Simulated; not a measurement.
CoGe in space group C2/m (No. 12; Pearson symbol mS16), r²SCAN (plane waves, PAW), all energies at zero smearing, with the estimated change up to a 700 eV cutoff added, with one set of potentials and settings (totals compare only within such a set). Cell of 8 atoms (4 Co, 4 Ge): -37738.238 eV.

```
element                             reference phase  E (eV/atom)
-------  ------------------------------------------  -----------
Co       Fm-3m, 1 atoms in the cell, spin-polarised   -5131.5584
Ge                       Fd-3m, 2 atoms in the cell   -4302.9041
```

Formation energy per atom, worked out: (-37738.238 − 4×(-5131.5584) − 4×(-4302.9041))/8 = -0.049 eV/atom (-5 kJ per mol of atoms), at 0 K, without zero-point energy or fitted corrections.

The workflow started from a Materials Project entry (that database holds measured and hypothetical structures alike); the Crystallography Open Database copy checked does not list it. Its standing as an ambient phase is unchecked. Symmetry was held in the r²SCAN relaxation; its stability against distortions is not shown here. No spin polarisation was allowed. The references are the lowest solids computed at this level, not always the standard phases.

Potentials: the later of the program's two PAW sets.
